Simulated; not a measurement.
## Stress against strain in YHg

```yaml
crystal:
  lattice:
    - [3.68200, 0.00000, 0.00000]
    - [0.00000, 3.68200, 0.00000]
    - [0.00000, 0.00000, 3.68200]
  atoms:
    - { symbol: Y, position: [0.50000, 0.50000, 0.50000] }
    - { symbol: Hg, position: [0.00000, 0.00000, 0.00000] }
```

Atoms are numbered in the order listed.

Conventional cell: a = 3.682 Å, b = 3.682 Å, c = 3.682 Å, α = 90.00°, β = 90.00°, γ = 90.00°. Around Y (atom 1) lie 8 Hg at 3.19 Å. Hg (atom 2) is surrounded by 8 Y at 3.19 Å.

The geometry is COD entry 1523310, unchecked; take it as a test cell.

Spin polarisation is left out, and whether a magnetic state lies lower isn't shown here.

No spin–orbit coupling, which matters for the heavy atoms here.

The calculation used DFT, LDA, all-electron LAPW, scalar-relativistic.

Sampling and basis: a Γ-centred 11×11×11 k mesh, Fermi–Dirac smearing of 0.08 eV, basis error target 0.25 meV/atom, no spin polarisation.

The strain is applied along the Cartesian axes of the cell as listed (the other components stay zero). Fractional coordinates are held (clamped ions).

σ is the change of stress from the unstrained cell, whose pressure is -3.48 GPa (positive in compression); in σ tension is positive, so slopes are stress–strain coefficients at that pressure. In a metal the k mesh adds noise.

Only quantities that a quadratic follows smoothly over the whole series are listed; rougher ones are left out.

```tsv
εxx = εyy	σzz (GPa)	σxx (GPa)
-0.0200	-2.49	-3.08
-0.0100	-1.17	-1.47
0.0000	0.00	0.00
0.0200	1.91	2.56
```

(1) Fit the series and read off the stiffness at zero strain.

(2) One run, at εxx = εyy = 0.0100, is withheld. Predict its row.

Answers

(1) Least-squares fits y = p0 + p1 x + p2 x² to the rows give σzz (GPa): p1 = 110, p2 = -730; σxx (GPa): p1 = 141, p2 = -650. So 2 C12 = 110 GPa and C11 + C12 = 141 GPa.

(2) The fits give 1.03, 1.35; the run gave 1.02, 1.34.

Cost: 5 timed runs behind this (inputs of 2 atoms) took 31 to 65 s of wall time each (median 64 s), on one thread of Arm Neoverse V2 or Intel Xeon Platinum 8488C (Sapphire Rapids). Launch command: `dft run input.yaml --threads 1 --pin off --max-ram 3072MiB --backend cpu --events-out ev --progress --plain --runs-dir out`. The hosts were shared, and the program was a development build.
